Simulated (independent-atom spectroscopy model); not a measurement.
Model calculation of the refractive index n = 1 − δ + i β from Henke atomic scattering factors, independent atoms; the tables cover 30 eV to 30 keV.

The intended calculation: H₆PbCNCl₃, density 2.956 g/cm³, photon energy 1486.7 eV.

Q: The run returned δ = 2.005e-05 and β = 3.746e-06. What was wrong with the input?

A: The density was typed ten times too small, and δ and β scale with it. The sound input gives δ = 2.005e-04 and β = 3.746e-05. The typed input was:

```yaml
formula: H6PbCNCl3
density: 0.2956   # g/cm3
photon_energy: 1486.7   # eV
```
